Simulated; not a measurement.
The calculation used an electronic-structure code, DFT PBE, scalar-relativistic, plane waves, PAW. All cells share a 420 eV cutoff and Γ-centred k meshes spaced at most about 0.3 Å⁻¹ (about 0.25 or finer for metals, 2π included). No spin polarisation.

Each guess is relaxed in cell and atoms at zero pressure, on a coarse mesh first where it starts far from rest and then on a converged one. The steps can't lower the symmetry of the start, but it can rise. Energies are static (0 K, no zero-point motion).

Two unrelaxed guesses for LuTlO₃:

A.

Space group Pm-3m (No. 221). a = 4.131 Å, b = 4.131 Å, c = 4.131 Å, α = 90.00°, β = 90.00°, γ = 90.00°
| atom | site | symmetry | x | y | z |
| --- | --- | --- | --- | --- | --- |
| Lu | 1b | m-3m | 0.5000 | 0.5000 | 0.5000 |
| Tl | 1a | m-3m | 0.0000 | 0.0000 | 0.0000 |
| O | 3c | 4/mm.m | 0.5000 | 0.5000 | 0.0000 |

B.

Space group Pm-3m (No. 221). a = 4.344 Å, b = 4.344 Å, c = 4.344 Å, α = 90.00°, β = 90.00°, γ = 90.00°
```json
{"atom": "Lu", "site": "1a", "symmetry": "m-3m", "x": "0.0000", "y": "0.0000", "z": "0.0000"}
{"atom": "Tl", "site": "1b", "symmetry": "m-3m", "x": "0.5000", "y": "0.5000", "z": "0.5000"}
{"atom": "O", "site": "3c", "symmetry": "4/mm.m", "x": "0.0000", "y": "0.5000", "z": "0.5000"}
```

**Question.** Which guess leads to the lower structure, and by how much?

**Answer.** A ends lower, by 0.54 eV/atom. A: Pm-3m at 14.1 Å³/atom → Pm-3m (cubic perovskite type) at 15.8 Å³/atom; B: Pm-3m at 16.4 Å³/atom → Pm-3m (cubic perovskite type) at 15.4 Å³/atom. Counting O atoms around Lu and Tl (those within 1.25 times the shortest such distance or 1.15 times the sum of covalent radii; the shortest distance is added where it is long for a bond), the end of A has Lu 6, Tl 12 from 3.0 Å and the end of B has Lu 12 from 3.0 Å, Tl 6. End of A. Conventional cell: a = 4.292 Å. Lu has 6 O at 2.15 Å; around Tl lie 12 O at 3.04 Å (long contacts); O has 2 Lu at 2.15 Å, 4 Tl at 3.04 Å and 8 O at 3.04 Å. End of B. Conventional cell: a = 4.257 Å. Lu is surrounded by 12 O at 3.01 Å; around Tl lie 6 O at 2.13 Å; O has 2 Tl at 2.13 Å, 4 Lu at 3.01 Å and 8 O at 3.01 Å.

Ends held by symmetry can be saddle points. Spin–orbit coupling, which can matter for Tl, is left out.
